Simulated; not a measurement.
# Does the structure type survive?

These are results of an electronic-structure code, DFT PBE, scalar-relativistic, plane waves, PAW, not measurements. All cells share a 420 eV cutoff and Γ-centred k meshes spaced at most 0.3 Å⁻¹ (0.19 for metals, 2π included).

Each formula is placed on the named type at a guessed volume, then cell and atoms relax at zero pressure without lowering the symmetry. Keeping the type says nothing about stability against other structures or lower symmetry. Neighbours of unlike kind are counted within 25 % of the shortest distance of their pair. The atoms listed around a site end at a clear gap in distance instead, so their number can differ.

Spin–orbit coupling is left out.

Q: AuBr on the CuAu (L1_0) type (P4/mmm, No. 123), with Au for Cu, Br for Au: does the type hold?

A: No, it turns into the caesium chloride structure, Pm-3m (No. 221), a = 3.572 Å. Au has 8 Br at 3.09 Å and 6 Au at 3.57 Å; Br is coordinated by 8 Au at 3.09 Å and 6 Br at 3.57 Å.

Q: Does InGa2 keep the Cu2Sb type (P4/nmm, No. 129), with In for Sb, Ga for Cu?

A: Yes: a = 4.635 Å, c = 6.446 Å. 

Q: Does SnAu5 keep the CaCu5 type (P6/mmm, No. 191), with Sn for Ca, Au for Cu?

A: Yes: a = 5.569 Å, c = 4.740 Å. Around Sn lie 6 Au at 3.22 Å and 12 Au at 3.66 Å; around Au on Wyckoff site c (2 atoms of the primitive cell) lie 6 Au at 2.86 Å, 3 Sn at 3.22 Å and 3 Au at 3.22 Å; Au on Wyckoff site g (3 atoms of the primitive cell) is coordinated by 8 Au at 2.78–2.86 Å and 4 Sn at 3.66 Å.

Q: Does VRe keep the CoSn type (P6/mmm, No. 191), with V for Co, Re for Sn?

A: Yes: a = 5.131 Å, c = 4.242 Å. V has 4 V at 2.57 Å and 6 Re at 2.57–2.59 Å; Re on Wyckoff site a (1 atom of the primitive cell) is coordinated by 6 V at 2.57 Å; around Re on Wyckoff site d (2 atoms of the primitive cell) lie 6 V at 2.59 Å and 3 Re at 2.96 Å.

Timing: 4 timed runs behind this (PBE cell relaxation; inputs of 2 to 6 atoms) needed 31 s to 3.8 min of wall time each, on one thread of various Arm Neoverse and Intel Xeon processors. Launch command: `dft run input.yaml --threads 1 --pin off --max-ram 2560MiB --backend cpu --events-out ev --progress --plain --runs-dir out`. The hosts were shared, so the times are rough. The program was a development build.
